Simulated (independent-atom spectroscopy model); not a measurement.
**Ion backscattering of Sm₂Ru₂O₇**

Material: Sm₂Ru₂O₇, density 7.489 g/cm³ (from a DFT-relaxed cell). Simulated ion backscattering from a thin film (Rutherford cross sections with L'Ecuyer screening, mean atomic weights, no energy loss or resonances); ideal resolution, and atoms about as light as the ion give no peak.

Conditions: 0.2 MeV ¹H ions, scattering angle 165°.

```
energy (keV)  assignment  relative intensity  kinematic factor  cross section (b/sr)
       156.1           O                 6.1            0.7805                  2.12
       192.3          Ru                51.5            0.9616                  62.4
       194.8          Sm               100.0            0.9740                   121
```

Task: How do the shares of the listed intensity compare with the atomic fractions?

Result: Sm: 63.4 % of the intensity, 18.2 % of the atoms; Ru: 32.7 % of the intensity, 18.2 % of the atoms; O: 3.9 % of the intensity, 63.6 % of the atoms. The Rutherford cross section grows roughly as Z².
